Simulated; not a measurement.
Nb2Co3Ge in space group P6_3/mmc (No. 194; Nb on 4f, Co on 6h, Ge on 2a), the unnamed program at the r²SCAN level (PAW), all energies at zero smearing, with the estimated change up to a 700 eV cutoff added, with one set of potentials and settings (totals compare only within such a set). Cell of 12 atoms (4 Nb, 6 Co, 2 Ge): -57652.102 eV.

| element | reference phase | E (eV/atom) |
|---|---|---|
| Nb | Im-3m, 1 atoms in the cell | -4563.6321 |
| Co | Fm-3m, 1 atoms in the cell, spin-polarised | -5131.5584 |
| Ge | Fd-3m, 2 atoms in the cell | -4302.9041 |

Formation energy per atom, worked out: (-57652.102 − 4×(-4563.6321) − 6×(-5131.5584) − 2×(-4302.9041))/12 = -0.201 eV/atom (-19 kJ per mol of atoms), at 0 K, without zero-point energy or fitted corrections.

The workflow started from a Materials Project entry (that database holds measured and hypothetical structures alike); the Crystallography Open Database copy checked does not list it. Whether it is the stable phase at ambient conditions was not checked. Symmetry was held in the r²SCAN relaxation; whether a distortion lowers the energy is not shown. The run is not spin-polarised. The references are the lowest solids computed at this level, not always the standard phases.

Potentials: the later of the program's two PAW sets.
